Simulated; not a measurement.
Values for one crystal, relaxed and computed with r²SCAN (plane waves, PAW); other levels are named.

- Volume per atom = 13.77 Å³
- Electronic character = metallic (no gap)
- Density of states at the Fermi level = 0.49 states/eV per atom (mean over ±0.08 eV)
- Formation energy from the elements (no fitted shifts) = -0.46 eV/atom

Which of these materials gives this?
A) Co8RuS8, Fm-3m (Co on 32f, Ru on 4b, S on 8c, S on 24e)
B) LaSi2Ru, P2_1/m (La on 2e, Si on 2e, Si on 2e, Ru on 2e)
C) In2Rh3S2, R-3m (In on 3a, In on 3b, Rh on 9d, S on 6c)
D) Nb4CoP, P4/mcc (P on 2c, Co on 2a, Nb on 8m)

A, Co8RuS8, Fm-3m (Co on 32f, Ru on 4b, S on 8c, S on 24e)

The workflow started from a Materials Project entry (that database holds measured and hypothetical structures alike); the Crystallography Open Database copy checked does not list it. Its standing as an ambient phase is unchecked. The cell was relaxed with r²SCAN under the symmetry of its start; its stability against distortions is not shown here. The run is not spin-polarised. The references are the lowest solids computed at this level, not always the standard phases. Spin–orbit coupling is left out wherever it is not named.

Potentials: the later of the program's two PAW sets.
